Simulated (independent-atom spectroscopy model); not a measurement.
# X-ray reflectivity of LiNbO₃ / C / Hf / MgO

Calculated: specular X-ray reflectivity by Parratt recursion with Névot-Croce roughness and Henke factors; no beam divergence or background; θ is the grazing angle of incidence, not 2θ. Photon energy 10000 eV; layers from the top.

```
 layer  density (g/cm³)  thickness (nm)  roughness of its top (nm)
LiNbO₃             4.49            16.2                        0.6
     C             1.98            1.87                       0.31
    Hf            12.06            4.54                       0.58
   MgO             3.58       substrate                       0.23
```

(θ (°), log₁₀ R): (0.080, -0.01), (0.110, -0.01), (0.140, -0.02), (0.170, -0.02), (0.200, -0.04), (0.230, -0.09), (0.260, -0.44), (0.290, -1.13), (0.320, -0.63), (0.350, -0.82), (0.380, -1.39), (0.410, -1.42), (0.440, -1.14), (0.470, -1.15), (0.500, -1.41), (0.530, -1.82), (0.560, -1.87), (0.590, -1.70), (0.620, -1.71), (0.650, -1.94), (0.680, -2.38), (0.710, -2.83), (0.740, -2.71), (0.770, -2.62), (0.800, -2.77), (0.830, -3.14), (0.860, -3.58), (0.890, -3.83), (0.920, -4.28), (0.950, -4.31), (0.980, -3.47), (1.010, -3.11), (1.040, -3.01), (1.070, -3.10), (1.100, -3.32), (1.130, -3.42), (1.160, -3.28), (1.190, -3.17), (1.220, -3.20), (1.250, -3.39), (1.280, -3.69), (1.310, -3.87), (1.340, -3.82), (1.370, -3.82), (1.400, -4.01), (1.430, -4.49), (1.460, -5.36), (1.490, -4.99), (1.520, -4.75), (1.550, -4.94), (1.580, -5.31), (1.610, -4.90), (1.640, -4.54), (1.670, -4.44), (1.700, -4.52), (1.730, -4.68), (1.760, -4.73), (1.790, -4.63), (1.820, -4.58), (1.850, -4.67)

The reflectivity stays below one half from 0.26° on. Away from its ends the grid shows 10 minima deeper than 0.02 in log₁₀ R, and log₁₀ R is -4.7 at 1.85°.
